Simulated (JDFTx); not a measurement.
System: ScB2(1 0 -1 0) (P6/mmm bulk; lattice of mp-2252, not re-optimised at this level), 1x1 cell of 9 atoms in 9 planes (B outermost, slab composition Sc3B6), area 11.12 Å² a face, 7.3 Å between the outermost planes in a cell 23.3 Å high; k mesh 8×6×1, Fermi width 0.01 Ha, no spin polarisation. Whether this polymorph is the ambient one wasn't checked. Neither spin polarisation nor a larger cell was tried.

Computed with a modified build of JDFTx: PBE, GBRV ultrasoft potentials, plane waves to 20/100 Ha. Vacuum. The outer atoms relax from bulk positions, keeping the cell's symmetry; the lattice is not PBE's own optimum in this code, and that strain can shift the moves by a few hundredths of an ångström. Input:

```
lattice \
  5.9439634875 0.0000000000 0.0000000000 \
  0.0000000000 6.6809377410 0.0000000000 \
  0.0000000000 0.0000000000 44.0306187038
coords-type Lattice
ion B 0.2500000000 0.5000000000 -0.1558801130 1
ion B 0.2500000000 0.5000000000 -0.0779400570 0
ion B 0.7500000000 0.5000000000 -0.0389700280 0
ion B 0.7500000000 0.5000000000 0.0389700280 0
ion B 0.2500000000 0.5000000000 0.0779400570 0
ion B 0.2500000000 0.5000000000 0.1558801130 1
ion Sc 0.7500000000 0.0000000000 -0.1169100850 1
ion Sc 0.2500000000 0.0000000000 0.0000000000 0
ion Sc 0.7500000000 0.0000000000 0.1169100850 1
ion-species pseudo/b_pbe_v1.4.upf
ion-species pseudo/sc_pbe_v1.upf
elec-cutoff 20 100
elec-ex-corr gga-PBE
coulomb-interaction Slab 001
coulomb-truncation-embed 0 0 0
kpoint-folding 8 6 1
elec-smearing Fermi 0.01
lcao-params 10
elec-n-bands 39
electronic-scf nIterations 100 energyDiffThreshold 1e-07
ionic-minimize nIterations 10 energyDiffThreshold 1e-5 knormThreshold 4e-4
dump-name vac.$VAR
dump End State Ecomponents EigStats BandEigs Forces ElecDensity IonicPositions Fillings Kpoints Dtot
```

### Question
How far do the free atoms of the upper face move along the normal, and how much energy is released?

### Answer
B (atom 6) -0.16 Å, Sc (atom 9) 0.20 Å (positive: outward). The free energy falls by 0.641 eV per cell, 462 mJ/m².
